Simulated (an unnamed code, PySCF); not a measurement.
I2Pb (SMILES [I][Pb][I]): properties at several levels of theory

```json
[
 {"quantity": "dipole moment", "value": "3.67 D", "level": "B3LYP/def2-TZVPD, PySCF", "conditions": "[1]"},
 {"quantity": "dipole moment", "value": "4.09 D", "level": "CAM-B3LYP/def2-TZVPD, PySCF", "conditions": "[2]"},
 {"quantity": "dipole moment", "value": "3.54 D", "level": "PBE/def2-TZVPD, PySCF", "conditions": "[2]"},
 {"quantity": "dipole moment", "value": "3.42 D", "level": "PBE/def2-TZVPD, PySCF", "conditions": "[1]"},
 {"quantity": "highest occupied level", "value": "-7.01 eV", "level": "B3LYP/def2-TZVPD, PySCF", "conditions": "[1]"},
 {"quantity": "highest occupied level", "value": "-8.42 eV", "level": "CAM-B3LYP/def2-TZVPD, PySCF", "conditions": "[2]"},
 {"quantity": "highest occupied level", "value": "-6.20 eV", "level": "PBE/def2-TZVPD, PySCF", "conditions": "[1]"},
 {"quantity": "highest occupied level", "value": "-6.20 eV", "level": "PBE/def2-TZVPD, PySCF", "conditions": "[2]"},
 {"quantity": "mean static polarisability", "value": "129 bohr³", "level": "B3LYP/def2-TZVPD, PySCF", "conditions": "[1]"},
 {"quantity": "mean static polarisability", "value": "127 bohr³", "level": "CAM-B3LYP/def2-TZVPD, PySCF", "conditions": "[2]"},
 {"quantity": "mean static polarisability", "value": "133 bohr³", "level": "PBE/def2-TZVPD, PySCF", "conditions": "[2]"},
 {"quantity": "mean static polarisability", "value": "132 bohr³", "level": "PBE/def2-TZVPD, PySCF", "conditions": "[1]"},
 {"quantity": "orbital gap", "value": "3.47 eV", "level": "B3LYP/def2-TZVPD, PySCF", "conditions": "[1]"},
 {"quantity": "orbital gap", "value": "5.84 eV", "level": "CAM-B3LYP/def2-TZVPD, PySCF", "conditions": "[2]"},
 {"quantity": "orbital gap", "value": "2.29 eV", "level": "PBE/def2-TZVPD, PySCF", "conditions": "[1]"},
 {"quantity": "orbital gap", "value": "2.24 eV", "level": "PBE/def2-TZVPD, PySCF", "conditions": "[2]"},
 {"quantity": "atomisation energy", "value": "138.1 kcal/mol", "level": "CCSD(T)/CBS(def2-TZVPP,def2-QZVPP) + [CCSDT(Q) - CCSD(T)]/def2-TZVPP, the unnamed code", "conditions": "[3]"}
]
```

[1] gas phase, geometry PBE0-D3(BJ)/def2-SVP. [2] gas phase, geometry B3LYP-D3(BJ)/def2-SVP. [3] electronic, to ground-state atoms. No spin-orbit coupling.

Read each number with its level of theory.

The unnamed code is a first-principles code.
